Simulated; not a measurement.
Method: PBEsol, scalar-relativistic; no spin polarisation; PAW, 420 eV, Γ-centred 10×10×10 mesh, 0.05 eV Gaussian smearing. The datasets are the program's generated set soft_2.

A compound XAs has these computed properties.

```yaml
Space_group: Fm-3m (No. 225)
Conventional_cell: a = 5.944 Å, b = 5.944 Å, c = 5.944 Å, α = 90.00°, β = 90.00°, γ = 90.00°
Volume: 26.25 Å³/atom
Band_gap: zero (metallic)
Density_of_states_at_the_Fermi_level: 0.71 states/(eV·atom)
f_electrons_orthogonalised_atomic_orbitals: X 0.57
Formation_energy_from_the_elements_0_K_uncorrected: -1.38 eV/atom
Bulk_modulus_Birch–Murnaghan: 109 GPa
Pressure_derivative_B0′: 4.4
```

Sites: X on 4b, As on 4a.

Q: Which element is X?
A. Ac
B. Ra
C. Pa
D. Th

A: D. X is Th, so the compound is ThAs.

The start was a prototype's sites filled with these elements; the Crystallography Open Database holds the compound in this structure.

No spin–orbit coupling, a notable omission for heavy elements. The cell is a metal with an odd number of electrons, and spin polarisation wasn't tried.

Timing: 5 of the runs behind this (PBEsol single point; inputs of 2 atoms) needed 0.92 to 2.9 s of wall time each (median 1.2 s), on 4 threads (processor not recorded). The program was a development build.
